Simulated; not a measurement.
Consider the following.

TeO$_{2}$:
```
CELL_PARAMETERS angstrom
      4.29518     0.00000     0.00000
      0.00000     4.94037     0.00000
      0.00000     0.00000     8.56497
ATOMIC_POSITIONS crystal
  Te 0.36278 0.02828 0.60159
  Te 0.13722 0.97172 0.10159
  Te 0.86278 0.47172 0.39841
  Te 0.63722 0.52828 0.89841
  O  0.77801 0.14046 0.54006
  O  0.72199 0.85954 0.04006
  O  0.27801 0.35954 0.45994
  O  0.22199 0.64046 0.95994
  O  0.18055 0.77099 0.28528
  O  0.31945 0.22901 0.78528
  O  0.68055 0.72901 0.71472
  O  0.81945 0.27099 0.21472
```

This is the PBEsol-relaxed structure. Tensor components refer to the Cartesian frame of this cell.

### Question
All from PBEsol in a plane-wave PAW code, unless another level is named. Estimate the electron effective mass.

### Answer
0.42, 0.70, 0.86 mₑ (principal values).

### Question
Give the gap with spin–orbit coupling.

### Answer
2.79 eV.

### Question
What about the conduction-band minimum?

### Answer
off the standard path, at k = (0.367, 0.292, 0.000) in fractions of the reciprocal vectors.

Space group P2_12_12_1. The workflow started from a Materials Project entry (that database holds measured and hypothetical structures alike); the Crystallography Open Database files this formula in space group No. 19, but the cells were not matched. Its standing as an ambient phase is unchecked. The PBEsol relaxation kept the symmetry of its start; its stability against distortions is not shown here. Scalar-relativistic: spin–orbit coupling is off unless named, which matters more the heavier the elements.

Potentials: the earlier of the program's two PAW sets. The files were generated under PBE; for other functionals the program regenerates the frozen cores, and for LDA and PBEsol the local potential too.
